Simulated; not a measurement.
Data:

Nb₂O₅:
```cif
data_Nb32O80
_chemical_formula_sum 'Nb32 O80'
_space_group_name_H-M_alt 'C2/m'
_space_group_IT_number 12
_space_group_name_Hall '-C 2y'
_cell_length_a 28.75219
_cell_length_b 3.79956
_cell_length_c 17.71159
_cell_angle_alpha 90.000
_cell_angle_beta 125.074
_cell_angle_gamma 90.000
loop_
_atom_site_label
_atom_site_type_symbol
_atom_site_symmetry_multiplicity
_atom_site_Wyckoff_symbol
_atom_site_fract_x
_atom_site_fract_y
_atom_site_fract_z
_atom_site_occupancy
Nb1 Nb 4 i 0.06135 0.00000 0.10156 1
Nb2 Nb 4 i 0.15835 0.50000 0.10059 1
Nb3 Nb 4 i 0.29218 0.50000 0.09794 1
Nb4 Nb 4 i 0.07507 0.00000 0.90237 1
Nb5 Nb 4 i 0.02037 0.00000 0.37083 1
Nb6 Nb 4 i 0.15487 0.00000 0.37148 1
Nb7 Nb 4 i 0.24760 0.00000 0.63259 1
Nb8 Nb 4 i 0.11215 0.00000 0.63324 1
O1 O 4 i 0.07452 0.50000 0.08865 1
O2 O 4 i 0.12985 0.00000 0.07415 1
O3 O 4 i 0.27343 0.00000 0.06148 1
O4 O 4 i 0.41143 0.00000 0.05517 1
O5 O 4 i 0.01922 0.50000 0.35285 1
O6 O 4 i 0.33111 0.00000 0.64038 1
O7 O 4 i 0.22997 0.00000 0.35813 1
O8 O 4 i 0.37639 0.00000 0.35569 1
O9 O 4 i 0.21454 0.50000 0.08526 1
O10 O 4 i 0.35529 0.50000 0.08676 1
O11 O 4 i 0.01497 0.00000 0.94024 1
O12 O 4 i 0.10196 0.00000 0.22383 1
O13 O 4 i 0.19585 0.50000 0.22359 1
O14 O 4 i 0.16893 0.00000 0.78023 1
O15 O 4 i 0.02456 0.00000 0.78285 1
O16 O 4 i 0.09188 0.00000 0.36872 1
O17 O 4 i 0.18749 0.00000 0.63714 1
O18 O 4 i 0.05214 0.00000 0.64809 1
O19 O 4 i 0.06524 0.00000 0.50044 1
O20 O 4 i 0.20816 0.00000 0.50122 1
```
(The calculation used a cell of 56 atoms; values per cell refer to that cell.)

This is the r²SCAN-relaxed structure.

Problem. All from the unnamed program at the r²SCAN level (PAW), unless another level is named. Estimate the band gap.

Solution. 2.16 eV (indirect).

Problem. What about the formation energy from the elements (no fitted shifts)?

Solution. -2.85 eV/atom.

Problem. Predict the smallest direct gap on the standard path.

Solution. 2.59 eV.

Problem. And the conduction-band minimum?

Solution. at Γ.

The workflow started from a Materials Project entry (that database holds measured and hypothetical structures alike); the Crystallography Open Database copy checked does not list it. COD files the formula under space group No. 3, 15, 139. Its standing as an ambient phase is unchecked. The r²SCAN relaxation kept the symmetry of its start; whether a distortion lowers the energy is not shown. The run is not spin-polarised. The references are the lowest solids computed at this level, not always the standard phases (solids in place of the gases). Scalar-relativistic: spin–orbit coupling is off unless named, which matters more the heavier the elements.

Potentials: the earlier of the program's two PAW sets.
